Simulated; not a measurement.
A model phase of Zn is cubic.

Simulated powder pattern, Cu Kα, λ = 1.54184 Å (kinematic, ideal powder, no thermal factors, no anomalous dispersion; the 18 strongest lines at most, above 1 %, up to 2θ = 90°):

```csv
2θ (°),I/Imax (%)
27.33,100
45.38,74
53.78,44
66.12,11
72.95,16
83.84,22
```

Assign Miller indices and find the cell.

With 1/d² = (h² + k² + l²)/a², the values of sin²θ stand in the ratios 3 : 8 : 11 : 16 : 19 : 24. Centring F, a = 5.653 Å, b = 5.653 Å, c = 5.653 Å, α = 90.00°, β = 90.00°, γ = 90.00°. Lines: 27.33° (111), 45.38° (220), 53.78° (311), 66.12° (400), 72.95° (331), 83.84° (422). The structure behind the pattern has space group Fd-3m, origin choice 1 (No. 227); the lines alone need not fix it.

The structure was relaxed: PBEsol, not spin-polarised, no dispersion term. The cell is a decorated prototype, which may or may not be a known phase. By spglib and pymatgen, symprec 0.01 Å.
